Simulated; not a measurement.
Ru2C:
```
CELL_PARAMETERS angstrom
      3.76197     0.00000     0.00000
      0.00000     3.76197     0.00000
      0.00000     0.00000     4.79848
ATOMIC_POSITIONS crystal
  Ru 0.00000 0.00000 0.00000
  Ru 0.50000 0.50000 0.00000
  Ru 0.50000 0.00000 0.41581
  Ru 0.00000 0.50000 0.58419
  C  0.50000 0.00000 0.81723
  C  0.00000 0.50000 0.18277
```

Relaxed with PBEsol. Special points in fractions of this cell's reciprocal vectors: Γ (0.000, 0.000, 0.000); X (0.000, 0.500, 0.000); M (0.500, 0.500, 0.000); Z (0.000, 0.000, 0.500); R (0.000, 0.500, 0.500); A (0.500, 0.500, 0.500).

Question: List the band energies nearest the Fermi level at these points for DFT-PBEsol with PAW potentials.

Answer: In eV from the Fermi level; about four levels below and three above (degenerate sets whole), none deeper than 8.9 eV; points with the same levels are listed once.

```csv
k,below,above
Γ,-1.20 -0.61 -0.13 -0.13,0.13 0.20 0.51 0.51
X,-1.61 -1.61 -0.74 -0.74,0.44 0.44 1.36 1.36
M,-1.57 -1.57 -0.20 -0.20,1.68 1.68 2.57 2.57
Z,-2.08 -2.08 -1.99 -0.43,1.11 1.25 1.50
R,-0.37 -0.37 -0.13 -0.13,1.00 1.00 4.16 4.16
A,-1.24 -1.24 -1.02 -1.02,0.22 0.22 0.73 0.73
```

Space group P4/nmm. The cell is a constructed one: a structure type filled with these elements; neither database checked (COD, Materials Project) lists it. Whether it is the stable phase at ambient conditions was not checked. Symmetry was held in the PBEsol relaxation; its stability against distortions is not shown here. The run is not spin-polarised. Scalar-relativistic: spin–orbit coupling is off unless named, which matters more the heavier the elements.

Potentials: the earlier of the program's two PAW sets. The files were generated under PBE; for other functionals the program regenerates the frozen cores, and for LDA and PBEsol the local potential too.
